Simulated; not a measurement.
An input:

Input:
```yaml
crystal:
  lattice:
    - [-1.6153085233, 1.6153085233, 3.9320190423]
    - [1.6153085233, -1.6153085233, 3.9320190423]
    - [1.6153085233, 1.6153085233, -3.9320190423]
  atoms:
    - { symbol: W, position: [0.0, 0.0, 0.0] }
    - { symbol: Si, position: [0.3348945452, 0.3348945452, 0.0] }
    - { symbol: Si, position: [0.6651054548, 0.6651054548, 0.0] }
kpoints:
  mp_grid: { grid: [18, 18, 18] }
basis: { xc_grid: 2 }
hamiltonian:
  xc: pbe
  pseudopotentials: { kind: paw }
scf:
  occupations: { method: gaussian, width: 0.05 }
relax:
  f_tol: 0.01
  max_steps: 60
  cell: { stress_tol: 0.015 }
output: { eigenvalues: true }
```

Q: How many symmetry operations and irreducible k-points will the run report?

A: 16 operations, 480 of 5832 k-points.

Q: With a cutoff of 420 eV, how many plane waves at Γ?

A: 793.

It took around 100 core-seconds (rough) on shared server cores.

Space group I4/mmm (MoSi2 or CaC2 type). The cell was relaxed with PBE under the symmetry of its start. No spin polarisation was allowed. Scalar-relativistic: spin–orbit coupling is off unless named, which matters more the heavier the elements.

Potentials: the later of the program's two PAW sets.

The program is a plane-wave DFT code.
